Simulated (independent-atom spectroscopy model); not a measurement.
Sr₃Al₂Ge₄: ion backscattering

Material: Sr₃Al₂Ge₄, density 4.562 g/cm³ (from a DFT-relaxed cell). Simulated ion backscattering from a thin film (Rutherford cross sections with L'Ecuyer screening, mean atomic weights, no energy loss or resonances); ideal resolution, and atoms about as light as the ion give no peak.

Input settings:

```yaml
task: "rbs"
elements: ["Sr", "Al", "Ge"]
counts: [3, 2, 4]
density: 4.562   # g/cm^3
ion: "He"
ion_energy: 2.0   # MeV
scattering_angle: 120   # deg
```

Conditions: 2 MeV ⁴He ions, scattering angle 120°.

```csv
energy (keV),assignment,relative intensity,kinematic factor,cross section (b/sr)
1277,Al,7.7,0.6384,0.379
1695,Ge,94.6,0.8475,2.34
1744,Sr,100.0,0.8718,3.30
```

Task: How do the shares of the listed intensity compare with the atomic fractions?

Result: Sr: 49.4 % of the intensity, 33.3 % of the atoms; Ge: 46.8 % of the intensity, 44.4 % of the atoms; Al: 3.8 % of the intensity, 22.2 % of the atoms. The Rutherford cross section grows roughly as Z².
